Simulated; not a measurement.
TeI:
```
CELL_PARAMETERS angstrom
      7.89630     2.10742     0.00000
     -7.89630     2.10742     0.00000
     -7.80674     0.00000     9.54851
ATOMIC_POSITIONS crystal
  I  0.65973 0.34027 0.18838
  I  0.34027 0.65973 0.81162
  Te 0.91748 0.08252 0.15668
  Te 0.08252 0.91748 0.84332
  I  0.10286 0.89714 0.43698
  I  0.89714 0.10286 0.56302
  Te 0.30143 0.69857 0.18161
  Te 0.69857 0.30143 0.81839
```

Relaxed with r²SCAN+D4.

Task: Give charges and volumes of the independent atoms from Bader basins, r²SCAN+D4 in a plane-wave PAW code.

Result: 

```csv
atom,Bader charge (e),Bader volume (Å³)
I1,-0.31,44.5
Te3,+0.24,33.7
I5,-0.20,47.8
Te7,+0.27,32.7
```

Space group C2/m. The workflow started from an entry of the Crystallography Open Database (COD), which files this formula under 2 space groups. Its standing as an ambient phase is unchecked. The r²SCAN+D4 relaxation kept the symmetry of its start; whether a distortion lowers the energy is not shown. Spin–orbit coupling is left out wherever it is not named.

Potentials: the later of the program's two PAW sets.
